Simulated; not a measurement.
Property card for two-dimensional Ge2H

Ge$_{2}$H:
```xyz
6
Lattice="3.9887 0.0000 0.0000 -1.9943 3.4543 0.0000 0.0000 0.0000 41.0000" Properties=species:S:1:pos:R:3 pbc="T T F"
Ge     0.0000     0.0000    18.4850
Ge     0.0000     2.3029    19.2739
Ge     0.0000     2.3029    21.7261
Ge     0.0000     0.0000    22.5150
H      0.0000     0.0000    16.9471
H      0.0000     0.0000    24.0529
```
The layer is periodic in x and y and isolated along z.

Method: plane-wave PAW r²SCAN+D4. Lattice and atoms are relaxed at this level; other levels are named.

### Structure

```
Item                                        Result
-------------------------------------  -----------
In-plane lattice                       a = 3.989 Å
Distance between the outermost nuclei       7.11 Å
```

### Electronic structure

```
Property                                                                                          Value
--------------------------------------------------------------------  ---------------------------------
Band gap                                                                               0.86 eV (direct)
Valence-band maximum                                                                               at Γ
Conduction-band minimum                                                                            at Γ
Ionisation potential (Kohn–Sham)                                                                4.59 eV
Electron affinity (Kohn–Sham)                                                                   3.73 eV
Electron effective mass, in the valley at Γ                                                    0.075 mₑ
Hole effective mass, in the valley at Γ                               band 1: 0.47 mₑ; band 2: 0.064 mₑ
Electron effective mass with spin–orbit coupling, in the valley at Γ                           0.075 mₑ
Hole effective mass with spin–orbit coupling, in the valley at Γ                                0.11 mₑ
Gap with spin–orbit coupling                                                                    0.77 eV
HSE06 gap on the r²SCAN+D4 cell                                                                 1.23 eV
HSE06 ionisation potential                                                                      4.76 eV
```

### Charges

```
Quantity                              Value
-------------  ----------------------------
Bader charges  Ge -0.01 to +0.32, H -0.31 e
```

Space group P-6m2 (hydrogen-terminated lonsdaleite-type (0001) sheet of 2 bilayers). The layer was typed in or built on a layer type; whether it exists free-standing was not checked. Symmetry was held in the r²SCAN+D4 relaxation; its stability against distortions is not shown here. Spin–orbit coupling is left out wherever it is not named.

Potentials: the later of the program's two PAW sets.
